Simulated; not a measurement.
ScAs (rock salt, Fm-3m) at seven volumes, the unnamed program at the PBE level (PAW), scaled uniformly. One row is withheld.

| V (Å³/atom) | P (GPa) |
|---|---|
| 18.756 | 9.72 |
| 19.374 | 5.99 |
| 19.993 | 2.77 |
| 20.611 | 0.00 |
| 21.229 | ? |
| 21.848 | -4.42 |
| 22.466 | -6.19 |

Question: Fit the shown pressures and predict the withheld one.

Answer: P = (3/2)B₀(x^(7/2) − x^(5/2))[1 + (3/4)(B′ − 4)(x − 1)] with x = (V₀/V)^(2/3). Least squares on the six rows gives V₀ = 20.613 Å³/atom, B₀ = 85.3 GPa, B′ = 3.98. At V = 21.229, x = 0.9806 and P = -2.37 GPa. The run itself gave -2.38 GPa.

The workflow started from an entry of the Crystallography Open Database (COD). Its standing as an ambient phase is unchecked. The cell was relaxed with PBE under the symmetry of its start; whether a distortion lowers the energy is not shown. The run is not spin-polarised.

Potentials: the later of the program's two PAW sets.
